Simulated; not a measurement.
Ag2Pt:
```
Ag2Pt
1.0
    4.69838     0.00000     0.00000
   -2.34919     4.06892     0.00000
    0.00000     0.00000    26.00000
Ag Pt
2 1
Cartesian
  0.00000   2.71261  13.00000
  2.34919   1.35631  13.00000
  0.00000   0.00000  13.00000
```
Free-standing layer in the xy plane with vacuum along z and no interaction between images.

Relaxed with PBE. Special points in fractions of this cell's reciprocal vectors: Γ (0.000, 0.000, 0.000); M (0.500, 0.000, 0.000); K (0.333, 0.333, 0.000).

List the band energies nearest the Fermi level at these points for PBE (plane waves, PAW).

In eV from the Fermi level; about four levels below and three above (degenerate sets whole), none deeper than 8.9 eV; … stands for higher levels left out; points with the same levels are listed once.

```json
[
 {"k": "Γ", "below": "-1.92 -1.92 -0.25 -0.25 -0.12", "above": "1.86 5.54 …"},
 {"k": "M", "below": "-0.74 -0.71 -0.22 -0.17", "above": "0.05 0.09 2.97"},
 {"k": "K", "below": "-0.71 -0.71 -0.41 -0.41 -0.14", "above": "0.20 0.20 …"}
]
```

Space group P6/mmm. The layer was typed in or built on a layer type; whether it exists free-standing was not checked. It is flat by the symmetry kept. Symmetry was held in the PBE relaxation; its stability against distortions is not shown here. No spin polarisation was allowed. Scalar-relativistic: spin–orbit coupling is off unless named, which matters more the heavier the elements.

Potentials: the later of the program's two PAW sets.
